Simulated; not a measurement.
B2O3:
Space group P3₁21 (No. 152); a = b = 4.3427 Å, c = 8.3889 Å, α = β = 90.00°, γ = 120.00°

| atom | site | symmetry | x | y | z |
|---|---|---|---|---|---|
| B | 6c | 1 | 0.3974 | 0.1677 | 0.1087 |
| O | 6c | 1 | 0.1437 | 0.5457 | 0.4620 |
| O | 3a | .2. | 0.1598 | 0.1598 | 0.0000 |

Relaxed at zero pressure with r²SCAN (plane waves, PAW).

Problem. The volume is raised by 6 % and shape and atoms relax at that volume. What pressure results, and how do the axes share the change?

Solution. -2.0 GPa; a 0.8 %, b 0.8 %, c 4.2 %; the energy rises by 4 meV/atom.

Problem. The gap sampled on the k-mesh is 7.36 eV before. And after?

Solution. 7.22 eV.

Problem. Give the new structure.

Solution. 
Space group P3₁21 (No. 152); a = 4.3791 Å, b = 4.3791 Å, c = 8.7450 Å, α = 90.00°, β = 90.00°, γ = 120.00°

```csv
atom,site,symmetry,x,y,z
B,6c,1,0.4027,0.1836,0.1093
O,6c,1,0.1247,0.5338,0.4628
O,3a,.2.,0.1775,0.1775,0.0000
```

The phase is kept; no other phase was compared at this pressure.

Space group P3_121. The first step of the workflow began from a Materials Project structure, measured or hypothetical; the Crystallography Open Database files this formula in space group No. 152, but the cells were not matched. Its standing as an ambient phase is unchecked. The cell was relaxed with r²SCAN under the symmetry of its start; phonons on a q-mesh show no instability.

Potentials: the earlier of the program's two PAW sets. The files were generated under PBE; for other functionals the program regenerates the frozen cores, and for LDA and PBEsol the local potential too.
